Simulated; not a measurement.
**PaN₂ (fluorite structure)**

The computed numbers are results of PBEsol, scalar-relativistic (collinear spin) in a plane-wave PAW code at 420 eV, 10×10×10 k-mesh, Gaussian smearing of 0.05 eV; PAW files: the program's generated set soft_2.

```
Pa N
1.0
     0.00000    2.68633    2.68633
     2.68633    0.00000    2.68633
     2.68633    2.68633    0.00000
Pa N
1 2
Direct
  0.00000 0.00000 0.00000
  0.25000 0.25000 0.25000
  0.75000 0.75000 0.75000
```

The structure was built from a prototype; whether the compound forms in it isn't claimed.

Magnetic state: non-magnetic, site spin moments none.

The cell has space group Fm-3m (read at 0.01 Å). In it the stress is 0.00, 0.00, 0.00, 0.00, 0.00, 0.00 GPa and the largest force component 0.000 eV/Å. Each change below starts from this cell, without further relaxation. Stress is in GPa, positive in compression, in the order xx, yy, zz, yz, xz, xy; energies are counted from the cell above and are free energies with the smearing's entropy, which match forces and stress in a metal.

Q: What happens when atom 1 (Pa) is moved by 0.12 Å along z?

A: The energy changes by 92.2 meV per cell, and the force on it along the shift is -1.460 eV/Å (−F/u = 12.17 eV/Å²). Stress: 1.40, 1.40, 2.01, 0.00, 0.00, 0.00.
```
atom  Fx (eV/Å)     Fy      Fz
 Pa1      0.000  0.000  -1.460
  N2      0.000  0.000   0.730
  N3      0.000  0.000   0.730
```
In a harmonic crystal the energy would rise by −½F·u = ½ × 12.17 × 0.12² eV = 87.6 meV, close to the run's value; the rest is anharmonic or numerical.

Q: What stress follows from an engineering strain of 3 % in xz, atoms carried along?

A: 0.31, 0.18, 0.31, 0.00, -3.14, 0.00 GPa; the energy changes by 11.3 meV per cell.
| atom | Fx (eV/Å) | Fy | Fz |
| --- | --- | --- | --- |
| Pa1 | 0.000 | 0.000 | 0.000 |
| N2 | 0.000 | -0.034 | 0.000 |
| N3 | 0.000 | 0.034 | 0.000 |
The change of the stress over the strain gives a clamped-atom stiffness of about 105 GPa for this component.
In a harmonic crystal the energy would rise by V(½Cε² − σ₀ε), with σ₀ the stress of the unstrained cell, = 11.4 meV, which matches.

For elements this heavy, spin–orbit coupling would shift levels and gaps; it isn't included here. The starting moments died out; a magnetic state reached from other starts isn't excluded.

Run times: 3 timed runs behind this (inputs of 3 atoms) took 4.9 to 9.3 s of wall time each, on 4 threads of Intel Xeon Platinum 8488C (Sapphire Rapids). Launch command: `dft run input.yaml --threads 4 --pin off --max-ram 4096MiB --backend cpu --events-out ev --progress --plain --runs-dir out`. The hosts were shared with other jobs. The program was a development build.
